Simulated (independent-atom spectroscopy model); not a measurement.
Calculated: angle-resolved photoelectron peak ratio of a uniform film on a substrate, with effective attenuation lengths from TPP-2M inelastic mean free paths (nominal band gaps) corrected for elastic scattering by the single-scattering albedo, Dirac-Hartree-Slater cross sections, magic-angle geometry in the dipole approximation. Angles are from the surface normal. Film TiSi₂ (3.66 g/cm³) on SrTiO₃ (5.12 g/cm³), photon energy 1486.7 eV, peaks Si 2s (film) and O 1s (substrate).

Attenuation lengths: 2.39 nm for the film peak in the film, 1.79 nm for the substrate peak in the film and 1.58 nm in the substrate.

Q: The model is R = R∞·[1 − exp(−d/(L_f cos θ))]/exp(−d/(L_s cos θ)), with L_f and L_s the lengths of the film and substrate peaks in the film, and R∞ = 0.4164 the ratio of the two bulk signals. How thick is the film?

```tsv
emission angle (°)	film/substrate ratio
0	1.38
10	1.42
20	1.57
30	1.89
40	2.52
45	3.09
50	4.00
55	5.57
```

A: d = 2.8 nm. At normal emission 1 − exp(−d/L_f) = 0.690 and exp(−d/L_s) = 0.209, which gives R ≈ 1.38.
